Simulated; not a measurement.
B$_{2}$O$_{3}$:
```cif
data_B6O9
_chemical_formula_sum 'B6 O9'
_space_group_name_H-M_alt 'P 1'
_space_group_IT_number 1
_cell_length_a 4.28947
_cell_length_b 4.28947
_cell_length_c 8.05249
_cell_angle_alpha 90.000
_cell_angle_beta 90.000
_cell_angle_gamma 120.000
loop_
_space_group_symop_operation_xyz
  'x, y, z'
loop_
_atom_site_label
_atom_site_type_symbol
_atom_site_fract_x
_atom_site_fract_y
_atom_site_fract_z
_atom_site_occupancy
B1 B 0.75738 0.60456 0.77349 1
B2 B 0.39544 0.15282 0.10682 1
B3 B 0.84718 0.24262 0.44016 1
B4 B 0.60456 0.75738 0.22651 1
B5 B 0.15282 0.39544 0.89318 1
B6 B 0.24262 0.84718 0.55984 1
O1 O 0.16297 0.56128 0.45838 1
O2 O 0.43872 0.60168 0.79171 1
O3 O 0.39832 0.83703 0.12504 1
O4 O 0.56128 0.16297 0.54162 1
O5 O 0.60168 0.43872 0.20829 1
O6 O 0.83703 0.39832 0.87496 1
O7 O 0.00000 0.85259 0.66667 1
O8 O 0.14741 0.14741 0.00000 1
O9 O 0.85259 0.00000 0.33333 1
```

This is the LDA-relaxed structure.

All from LDA in a plane-wave PAW code, unless another level is named. Give the static dielectric constant ε0 (ions relaxed, cell fixed).

6.09 (xx = yy), 6.49 (zz).

Next, the Born charges (a third of the trace)?

B +2.52, O -1.69 to -1.66 e.

Space group P3_121. The workflow started from a Materials Project entry (that database holds measured and hypothetical structures alike); the Crystallography Open Database files this formula in space group No. 152, but the cells were not matched. Whether it is the stable phase at ambient conditions was not checked. Symmetry was held in the LDA relaxation; phonons on a q-mesh show no instability.

Potentials: the later of the program's two PAW sets.
